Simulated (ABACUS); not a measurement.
Set-up for a self-consistent single point of ZnO (P6_3mc, 4 atoms in the cell; from Materials Project mp-2133, changed as shown).

```
CELL_PARAMETERS angstrom
      3.23735     0.00000     0.00000
     -1.61868     2.80363     0.00000
      0.00000     0.00000     5.16984
ATOMIC_POSITIONS crystal
  Zn 0.66667 0.33333 0.50059
  Zn 0.33333 0.66667 0.00059
  O  0.66667 0.33333 0.87972
  O  0.33333 0.66667 0.37972
```

Level of theory: PBE, PseudoDojo 0.5 standard norm-conserving PBE (tails mended) pseudopotentials (plane waves; ABACUS 3.10.1).

ABACUS settings:

KPT: Gamma 6 6 4 0 0 0
basis_type: pw
ecutwfc: 84 Ry
smearing_method: gaussian
smearing_sigma: 0.00146997 Ry
potentials: PseudoDojo 0.5 standard norm-conserving PBE (tails mended)
symmetry: 1
symmetry_prec: 1e-05
ks_solver: cg
scf_nmax: 100
scf_thr: 1.0e-09 Ry
mixing_type: broyden

Results:

```
Property                                                  Result
------------------------------------------------  --------------
Number of valence electrons                                   52
Number of bands                                               36
Number of k-points after the program's reduction              21
Number of plane waves (most at a k-point)                   4128
Number of SCF iterations                                      14
FFT grid                                            36 × 36 × 60
Free energy E − TS                                -12278.0388 eV
Top of the valence band (on the code's own zero)         9.93 eV
Gap on the k-point mesh                                  0.90 eV
Pressure                                                6.56 GPa
Largest force (vector length)                         0.105 eV/Å
```

Forces (eV/Å):
```tsv
atom	Fx	Fy	Fz
Zn1	0.000	0.000	-0.105
Zn2	0.000	0.000	-0.105
O3	0.000	0.000	0.105
O4	0.000	0.000	0.105
```

Stress (GPa, positive for compression):
```
5.75  0.00  0.00
0.00  5.75  0.00
0.00  0.00  8.18
```

Gaps are taken between levels on the mesh.

For comparison: a first run was changed to give this one (lattice vector c scaled by 0.99), and from it to this one the free energy rises by 4.9 meV/atom, the pressure goes from 5.00 to 6.56 GPa, the largest force goes from 0.004 to 0.105 eV/Å and the gap on the mesh goes from 0.868 to 0.898 eV.

The structure comes from a collection of computed structures, made at another level of theory; the collection holds predicted forms beside known ones.

Cost on one core: around 80 core-seconds (rough).

“Tails mended”: in these copies of the files the far tail of each local potential was reset to the Coulomb form.
